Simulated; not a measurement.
In the unnamed program at the HSE06 level (PAW), GaN in the hexagonal phase (P6_3mc; Pearson symbol hP12) relaxes to a = 3.182 Å, c = 15.564 Å. Ga on 2a has 4 nearest neighbours from 1.95 Å (tetrahedral); Ga on 2b has 4 nearest neighbours from 1.95 Å (tetrahedral); Ga on 2b has 4 nearest neighbours from 1.95 Å (tetrahedral); N on 2a has 4 nearest neighbours from 1.95 Å (tetrahedral).

The Kohn–Sham gap is 3.06 eV (direct). The valence maximum lies at Γ and the conduction minimum at Γ. Gap from HSE06 with spin–orbit coupling: 3.06 eV (at the special points and the edges found without it).

The bulk modulus is 198 GPa. Bader charges are Ga +1.66 to +1.67, N -1.66 e.

The cell is a constructed one: a structure type filled with these elements. Its sites differ from those of the usual phase in this space group: another stacking or structure type. The cell was relaxed with HSE06 under the symmetry of its start; its stability against distortions is not shown here. The hybrid was solved on a coarse mesh, the path and, where they were found, the r²SCAN edge points; its band edges are the extreme levels among these. Spin–orbit coupling is left out wherever it is not named.

Potentials: the later of the program's two PAW sets.
